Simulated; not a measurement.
Problem. CdS (rock salt, Fm-3m) is relaxed with LDA in a plane-wave PAW code. What lattice parameters of the conventional cell result?

Solution. a = 5.339 Å.

Problem. Is it a metal or does it have a gap at this level?

Solution. No gap at this level.

This is a known high-pressure phase of the composition, computed here at zero pressure and temperature. Symmetry was held in the LDA relaxation; of distortions, only those at the zone centre were tested. A small band overlap can be real or an error of a semilocal functional. Scalar-relativistic: spin–orbit coupling is off unless named, which matters more the heavier the elements.

Potentials: the later of the program's two PAW sets.
